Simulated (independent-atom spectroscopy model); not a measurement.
**Cs₂HgBiBr₆: ion backscattering**

Material: Cs₂HgBiBr₆, density 4.728 g/cm³ (from a DFT-relaxed cell). Simulated ion backscattering from a thin film (Rutherford cross sections with L'Ecuyer screening, mean atomic weights, no energy loss or resonances); ideal resolution, and atoms about as light as the ion give no peak.

Conditions: 2 MeV ⁴He ions, scattering angle 170°.

```
energy (keV)  assignment  relative intensity  kinematic factor  cross section (b/sr)
        1639          Br               100.0            0.8195                  1.59
        1775          Cs                82.2            0.8873                  3.93
        1848          Hg                86.4            0.9238                  8.27
        1854          Bi                93.0            0.9268                  8.89
```
